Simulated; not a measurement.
ZrCl$_{2}$:
```xyz
3
Lattice="1.7068 0.9854 7.5075 -1.7068 0.9854 7.5075 0.0000 -1.9708 7.5075" Properties=species:S:1:pos:R:3 pbc="T T T"
Zr     0.0000     0.0000    22.5209
Cl     0.0000     0.0000    13.3017
Cl     0.0000     0.0000    16.7251
```

Relaxed with PBE. Special points in fractions of this cell's reciprocal vectors: Γ (0.000, 0.000, 0.000); T (0.500, 0.500, 0.500); H2 (0.822, 0.178, 0.500); H0 (0.500, -0.178, 0.178); L (0.500, 0.000, 0.000); S0 (0.339, -0.339, 0.000); S2 (0.661, 0.000, 0.339); F (0.500, 0.000, 0.500).

Question: List the band energies nearest the valence-band maximum at these points for the unnamed program at the PBE level (PAW).

Answer: In eV from the valence-band maximum; about four levels below and three above (degenerate sets whole), none deeper than 8.9 eV; points with the same levels are listed once.

| k | below | above |
|---|---|---|
| Γ | -4.54 -4.54 -4.30 -4.30 -0.63 | 1.19 1.19 2.00 2.00 |
| T | -4.54 -4.54 -4.29 -4.29 -0.38 | 1.18 1.18 2.01 2.01 |
| H2 | -5.92 -5.58 -5.19 -0.01 | 2.06 2.37 2.85 |
| L | -5.25 -5.05 -4.55 -1.05 | 2.40 2.86 3.02 |
| S0 | -5.92 -5.57 -5.19 0.00 | 2.07 2.37 2.83 |
| F | -5.24 -5.13 -4.57 -1.04 | 2.30 2.91 3.06 |

Space group R3m. The first step of the workflow began from a Materials Project structure, measured or hypothetical; the Crystallography Open Database files this formula in space group No. 160, but the cells were not matched. Whether it is the stable phase at ambient conditions was not checked. Symmetry was held in the PBE relaxation; whether a distortion lowers the energy is not shown. The run is not spin-polarised. The volume lies over 15 % above that of the usual cell of this phase: another minimum, or an error of the functional. A crystal of weakly bound layers computed without a dispersion correction: the cell and the soft elastic constants depend strongly on that. Scalar-relativistic: spin–orbit coupling is off unless named, which matters more the heavier the elements.

Potentials: the later of the program's two PAW sets.
